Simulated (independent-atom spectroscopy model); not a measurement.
Cs₃Se₂O₈: calculated X-ray and electron spectroscopy data

Density 4.259 g/cm³ (from a DFT-relaxed cell); formula mass 685 g/mol; mass fractions Cs 58.2 %, Se 23.1 %, O 18.7 %.

**X-ray optical constants.** With n = 1 − δ + iβ, δ and β are computed by summing Henke factors over the formula unit; they are rough near edges. The attenuation length counts photoabsorption alone, and no critical angle is given where β exceeds 0.3 δ.

| hν (eV) | δ | β | attenuation length (μm) | critical angle (°) |
| --- | --- | --- | --- | --- |
| 91.84 | 7.094e-03 | 3.601e-02 | 0.0298 | – |
| 929.7 | 6.124e-04 | 3.108e-04 | 0.341 | – |
| 1253.6 | 3.903e-04 | 1.447e-04 | 0.544 | – |
| 1740 | 2.271e-04 | 7.334e-05 | 0.773 | – |
| 6930.3 | 1.561e-05 | 1.869e-06 | 7.62 | 0.320 |
| 7980 | 1.191e-05 | 1.125e-06 | 11.0 | 0.280 |
| 8047.8 | 1.172e-05 | 1.091e-06 | 11.2 | 0.277 |
| 13800 | 3.991e-06 | 2.273e-07 | 31.5 | 0.162 |
| 21800 | 1.607e-06 | 4.130e-08 | 110 | 0.103 |

The total electron density is 1.11 per Å³.

**Photoelectron survey.** Simulated survey. Each area is atoms × Dirac-Hartree-Slater cross section × dipole angular factor (unpolarised light) × TPP-2M mean free path, with flat transmission and tabulated elemental binding energies, so there are no chemical shifts. The TPP-2M gap parameter is set to 0, which shortens the paths if the solid is an insulator. Listed are full shells bound by more than 14 eV, with kinetic energy above 150 eV and area above 1 % of the strongest (a doublet is listed only if both partners pass the cuts on binding and kinetic energy, and then whole if its stronger partner passes 1 %); Auger lines and the 2s levels of N, O and F are left out, and shallow levels are bands in real solids.

Conditions: photon energy 1486.7 eV, 54.7° between source and analyser.

Peaks as binding energy (eV) (assignment, relative intensity): 22.7 (Cs 5s, 1.3), 54.6 (Se 3d5/2, 6.2), 55.5 (Se 3d3/2, 4.3), 77.5 (Cs 4d5/2, 21.1), 79.8 (Cs 4d3/2, 14.7), 160.7 (Se 3p3/2, 13.0), 161.3 (Cs 4p3/2, 16.6), 166.5 (Se 3p1/2, 6.7), 172.4 (Cs 4p1/2, 8.1), 229.6 (Se 3s, 6.0), 232.3 (Cs 4s, 6.7), 532.0 (O 1s, 39.2), 726.6 (Cs 3d5/2, 100.0), 740.5 (Cs 3d3/2, 68.2), 1003.0 (Cs 3p3/2, 35.8), 1071.0 (Cs 3p1/2, 15.0), 1211.0 (Cs 3s, 8.0).
